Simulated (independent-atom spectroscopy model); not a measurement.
**Angle-resolved photoemission from 28 nm CeO₂ on SiO₂**

Model calculation of the angle-resolved photoelectron peak ratio of a uniform film on a substrate, with effective attenuation lengths from TPP-2M inelastic mean free paths (nominal band gaps) corrected for elastic scattering by the single-scattering albedo, Dirac-Hartree-Slater cross sections, magic-angle geometry in the dipole approximation. Angles are from the surface normal. Film CeO₂ (6.53 g/cm³) on SiO₂ (2.2 g/cm³), photon energy 9251.7 eV, peaks Ce 2p3/2 (film) and Si 1s (substrate).

Attenuation lengths: 4.37 nm for the film peak in the film, 8.40 nm for the substrate peak in the film and 15.2 nm in the substrate.

The ratio is R = R∞·[1 − exp(−d/(L_f cos θ))]/exp(−d/(L_s cos θ)), with L_f and L_s the first two lengths and R∞ = 3.667 the ratio of the bulk signals, which holds the third.

| emission angle (°) | film/substrate ratio |
| --- | --- |
| 0 | 103 |
| 10 | 108 |
| 20 | 127 |
| 30 | 172 |
| 40 | 285 |
